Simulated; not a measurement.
Structures of Mn$_{2}$S$_{3}$: which is lowest?

Plane-wave DFT with scalar-relativistic PAW potentials, cutoff 420 eV, Γ-centred meshes chosen by cell and gap, Gaussian smearing with energies taken to zero width. Every cell was relaxed (cell and atoms) in a run of its own, within the symmetry of its start. Functional: PBE.

Relaxed structures (starts from databases or built by putting these elements on another compound's sites):
A. R-3m, 5 atoms in the computed cell, a = 3.483 Å, c = 27.606 Å; sites (symmetry × multiplicity) Mn 3m × 6, S -3m × 3 + 3m × 6; start: built
B. P-3m1, 5 atoms in the computed cell, a = 3.481 Å, c = 9.334 Å; sites (symmetry × multiplicity) Mn 3m. × 2, S -3m. × 1 + 3m. × 2; start: built

Task: Rank them by energy. Could pressure change the order?

Result:
| structure | group | E − E(lowest) (meV/atom) | V (Å³/atom) | gap on mesh (eV) |
| --- | --- | --- | --- | --- |
| A | R-3m | 0.0 | 19.33 | 0.00 |
| B | P-3m1 | 0.2 | 19.60 | 0.00 |

A and B are level within the 5 meV/atom that separate runs leave open. The two lowest differ in volume by under 3 %, too little for a first-order estimate of what pressure does to that pair (other pairs aren't weighed here). Other structures may lie lower than all of these, and vibrations aren't counted.

Moments started parallel, and an antiferromagnetic order may lie lower. Each cell of Mn2S3 holds layers, and where no dispersion correction was added their binding is poorly described. Magnetic cells started from one order each; another order can shift an energy by tens of meV per atom.

Of two timed runs behind this (PBE cell relaxation; inputs of 5 atoms), the shorter needed 56 s of wall time and the longer 10 min, on one thread of Arm Neoverse V2 or Intel Xeon Platinum 8259CL (Skylake/Cascade Lake). Launch command: `dft run input.yaml --threads 1 --pin off --max-ram 2560MiB --backend cpu --events-out ev --progress --plain --runs-dir out`. The hosts were shared, so the times are rough. The program was a development build.
